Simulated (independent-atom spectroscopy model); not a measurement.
# X-ray reflectivity of In / Si

Calculated: specular X-ray reflectivity by Parratt recursion with Névot-Croce roughness and Henke factors; no beam divergence or background; θ is the grazing angle of incidence, not 2θ. Photon energy 8047.8 eV; layers from the top.

```csv
layer,density (g/cm³),thickness (nm),roughness of its top (nm)
In,7.16,9.42,0.28
Si,2.33,substrate,0.91
```

(θ (°), log₁₀ R): (0.100, -0.03), (0.150, -0.04), (0.200, -0.06), (0.250, -0.13), (0.300, -0.22), (0.350, -0.36), (0.400, -0.59), (0.450, -0.92), (0.500, -1.38), (0.550, -2.00), (0.600, -2.45), (0.650, -2.28), (0.700, -2.15), (0.750, -2.15), (0.800, -2.26), (0.850, -2.46), (0.900, -2.73), (0.950, -3.05), (1.000, -3.28), (1.050, -3.28), (1.100, -3.20), (1.150, -3.17), (1.200, -3.20), (1.250, -3.29), (1.300, -3.43), (1.350, -3.59), (1.400, -3.75), (1.450, -3.86), (1.500, -3.89), (1.550, -3.90), (1.600, -3.91), (1.650, -3.95), (1.700, -4.02), (1.750, -4.11), (1.800, -4.20), (1.850, -4.29), (1.900, -4.36), (1.950, -4.41), (2.000, -4.45), (2.050, -4.49), (2.100, -4.54), (2.150, -4.59), (2.200, -4.66), (2.250, -4.72), (2.300, -4.78), (2.350, -4.84), (2.400, -4.89), (2.450, -4.94), (2.500, -4.99), (2.550, -5.04), (2.600, -5.09), (2.650, -5.14), (2.700, -5.19), (2.750, -5.25), (2.800, -5.30), (2.850, -5.35), (2.900, -5.40), (2.950, -5.45), (3.000, -5.50), (3.050, -5.55)

The reflectivity stays below one half from 0.35° on. Away from its ends the grid shows 2 minima deeper than 0.02 in log₁₀ R, and log₁₀ R is -5.5 at 3.05°.
